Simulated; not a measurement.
Relaxed hypothetical Rh (diamond):

```yaml
crystal:
  lattice:
    - [0.00000, 5.51310, 5.51310]
    - [2.75655, 2.75655, 5.51310]
    - [2.75655, 2.75655, 0.00000]
  atoms:
    - { symbol: Rh, position: [0.00000, 0.75000, 0.75000] }
    - { symbol: Rh, position: [0.50000, 0.75000, 0.75000] }
    - { symbol: Rh, position: [0.00000, 0.50000, 0.50000] }
    - { symbol: Rh, position: [0.50000, 0.50000, 0.50000] }
```

The atoms are displaced by Q × the pattern below (from a DFPT mode at X = (0.5, 0.5, 0.0), largest move 1; Q in Å), at fixed cell. It is one choice among 2 degenerate patterns. (q is in reciprocal vectors of the primitive cell; the cell shown is doubled to hold the pattern.)

```tsv
atom	x	y	z
Rh1	-0.877	0.480	0.000
Rh2	0.877	-0.480	0.000
Rh3	-0.480	0.877	0.000
Rh4	0.480	-0.877	0.000
```

The numbers are results of PBE (plane waves to 420 eV, PAW, scalar-relativistic), not measurements. k mesh 15×15×15 (Γ-centred), Fermi-Dirac smearing 0.05 eV. The energy includes the smearing's −TS. With partly filled bands, energies and forces of such displacements shift with the k mesh and the smearing. Rh is run without spin polarisation. Rh was placed on the diamond prototype; in this space group it isn't among the measured cells at hand, so it is a hypothetical phase, unless it forms under other conditions; the measured ambient cells at hand have space group No. 225. Rh was relaxed with its symmetry unable to fall. ΔE is measured from the undisplaced structure. The last digit holds for this mesh only.

```csv
Q (Å),ΔE (meV/cell)
-0.1000,withheld
-0.0833,248.6
-0.0667,156.3
-0.0500,86.6
-0.0333,38.1
-0.0167,9.5
0.0000,0.0
0.0167,9.5
0.0333,38.1
0.0500,86.6
0.0667,156.3
0.0833,248.6
0.1000,withheld
```

Fit an even polynomial form (powers 2, 4) to the given rows and predict ΔE at Q = 0.1000.

Least squares on the 11 given rows: ΔE = (33960)·Q² + (268700)·Q⁴, in meV/cell with Q in Å; root-mean-square residual 0.07 meV/cell. At 0.1000 the fit gives 366.5 meV/cell; the calculation gives 365.3 meV/cell, so the extrapolation is off by 1.2 (+0.3 %). The quadratic term alone would give 339.6 meV/cell.

(For displaced atoms, the force is minus the slope of the energy, and its curvature is a force constant, which sets phonon frequencies.)
